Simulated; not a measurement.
Consider the following.

ZrIr3 (Cu3Au type)

```
CELL_PARAMETERS angstrom
      7.82139     0.00000     0.00000
      0.00000     3.91070     0.00000
      0.00000     0.00000     3.91070
ATOMIC_POSITIONS crystal
  Zr 0.00000 0.00000 0.00000
  Zr 0.50000 0.00000 0.00000
  Ir 0.25000 0.50000 0.00000
  Ir 0.75000 0.50000 0.00000
  Ir 0.00000 0.50000 0.50000
  Ir 0.50000 0.50000 0.50000
  Ir 0.25000 0.00000 0.50000
  Ir 0.75000 0.00000 0.50000
```

The atoms are displaced by Q × the pattern below (from a DFPT mode at X = (0.5, 0.0, 0.0), largest move 1; Q in Å), at fixed cell. (q is in reciprocal vectors of the primitive cell; the cell shown is doubled to hold the pattern.)

| atom | x | y | z |
|---|---|---|---|
| Ir3 | 1.000 | 0.000 | 0.000 |
| Ir4 | -1.000 | 0.000 | 0.000 |
| Ir7 | 1.000 | 0.000 | 0.000 |
| Ir8 | -1.000 | 0.000 | 0.000 |

Atoms not listed stay in place.

Method: LDA (plane waves to 420 eV, PAW, scalar-relativistic). k mesh 6×12×12 (Γ-centred), Fermi-Dirac smearing 0.05 eV. The energy includes the smearing's −TS. With partly filled bands, energies and forces of such displacements shift with the k mesh and the smearing. Spin-orbit coupling is left out, though Ir is heavy. ZrIr3 is run without spin polarisation. ZrIr3 was relaxed with its symmetry unable to fall. The zero of ΔE is the undisplaced structure.

The scan covers Q from -0.180 to 0.180 Å in 13 points.

Task: Which space group does the distorted structure have?

Result: P4/mmm (No. 123), lowered from Pm-3m.

Task: Is this a single well or a double well?

Result: A single well with its minimum at or next to zero displacement.

Task: What is the energy change at Q = 0.180 Å?

Result: 1112 meV/cell.

Task: What harmonic wavenumber does the curvature at Q = 0 give?

Result: 155 cm⁻¹.

(A displaced cell: forces are minus the slopes of the energy, force constants its curvatures, and phonons follow from these.)
